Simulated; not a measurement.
TiO2:
```
CELL_PARAMETERS angstrom
      4.53823     0.00000     0.00000
      0.00000     5.49468     0.00000
      0.00000     0.00000     4.87967
ATOMIC_POSITIONS crystal
  Ti 0.50000 0.67513 0.75000
  Ti 0.50000 0.32487 0.25000
  Ti 0.00000 0.82487 0.25000
  Ti 0.00000 0.17513 0.75000
  O  0.72841 0.61820 0.08123
  O  0.27159 0.38180 0.91877
  O  0.77159 0.88180 0.58123
  O  0.22841 0.11820 0.41877
  O  0.22841 0.88180 0.91877
  O  0.77159 0.11820 0.08123
  O  0.27159 0.61820 0.41877
  O  0.72841 0.38180 0.58123
```

This is the PBEsol-relaxed structure. Cartesian axes are those of the cell as given.

**Question.** All from PBEsol in a plane-wave PAW code, unless another level is named. Estimate the band gap.

**Answer.** 2.66 eV (indirect).

**Question.** What about the HSE06 gap on the PBEsol cell?

**Answer.** 4.22 eV.

**Question.** And the smallest direct gap on the standard path?

**Answer.** 2.72 eV.

**Question.** Give the hole effective mass.

**Answer.** 0.44 along x, 4.0 along z (mₑ).

**Question.** Give the valence-band maximum.

**Answer.** at Γ.

Space group Pbcn. This is a known high-pressure phase of the composition, computed here at zero pressure and temperature. The PBEsol relaxation kept the symmetry of its start; whether a distortion lowers the energy is not shown. No spin polarisation was allowed.

Potentials: the earlier of the program's two PAW sets. The files were generated under PBE; for other functionals the program regenerates the frozen cores, and for LDA and PBEsol the local potential too.
